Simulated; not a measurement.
GaN in space group Pm-3n (No. 223; Ga on 6c, N on 6d) under volume change, the unnamed program at the PBE level (PAW), scaled uniformly.

```tsv
V (Å³/atom)	E − E(relaxed) (meV/atom)	P (GPa)	gap on the k-mesh (eV)
13.114	59.3	15.93	1.83
13.546	24.9	9.74	1.73
13.979	5.9	4.48	1.62
14.411	0.0	0.01	1.50
14.843	5.3	-3.78	1.37
15.276	(withheld)	(withheld)	(withheld)
15.708	(withheld)	(withheld)	(withheld)
```

### Question
Complete the blanks.

### Answer

- 15.708, E − E(relaxed) (meV/atom): 42.5
- 15.708, P (GPa): -9.71
- 15.708, gap on the k-mesh (eV): 1.12
- 15.276, E − E(relaxed) (meV/atom): 19.9
- 15.276, P (GPa): -7.00
- 15.276, gap on the k-mesh (eV): 1.25

### Question
What does a third-order Birch–Murnaghan fit give for V₀, B₀ and B′?

### Answer
V₀ = 14.41 Å³/atom, B₀ = 137 GPa, B′ = 4.4.

### Question
How does the gap respond to pressure near equilibrium?

### Answer
dE_g/d ln V ≈ -4.0 eV, so dE_g/dP = −(dE_g/d ln V)/B₀ ≈ 29 meV/GPa (for the gap sampled on this mesh).

The start of the workflow was typed in or built on a structure type; neither database checked (COD, Materials Project) lists it. It is not the phase usual at ambient conditions (space group No. 186, 216). The PBE relaxation kept the symmetry of its start; whether a distortion lowers the energy is not shown. Scalar-relativistic: spin–orbit coupling is off unless named, which matters more the heavier the elements.

Potentials: the later of the program's two PAW sets.
